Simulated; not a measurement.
This run works on a generated trial structure, not on a known crystal.

Input and command of a plane-wave DFT calculation:

```yaml
crystal:
  lattice:
    - [2.6558399427, -2.7320492957, 0.0]
    - [2.6558399427, 2.7320492957, 0.0]
    - [0.0, 0.0, 3.8490025635]
  atoms:
    - { symbol: Ge, position: [0.0, 0.0, 0.5] }
    - { symbol: As, position: [0.5, 0.5, 0.0] }
    - { symbol: "N", position: [0.5, 0.0, 0.0] }
    - { symbol: "N", position: [0.0, 0.5, 0.0] }
    - { symbol: "N", position: [0.5, 0.5, 0.5] }
basis:
  ecutwfc: 420
kpoints:
  mp_grid: { grid: [10, 10, 10] }
hamiltonian:
  xc: pbe
scf:
  occupations: { method: gaussian, width: 0.1 }
output:
  forces: true
  stress: true
  eigenvalues: true
relax:
  adjacent_minimum: "off"
  f_tol: 0.01
  max_steps: 80
  cell: { stress_tol: 0.05 }
```

```bash
dft run input.yaml --threads 1 --pin off --max-ram 2560MiB --backend cpu --events-out ev --progress --plain --runs-dir out
```

Processor: Intel(R) Xeon(R) Processor @ 2.50GHz (Skylake/Cascade Lake), 1 thread, on a host shared with other jobs.

**Question.** How long does it run, and how much memory does it take?

**Answer.** About 3.7 min, peak memory 0.54 GiB. It solves 27 bands at 186 k points (after reduction by symmetry) with about 1045 plane waves (on the last cell), in 47 SCF iterations over 7 ionic steps.
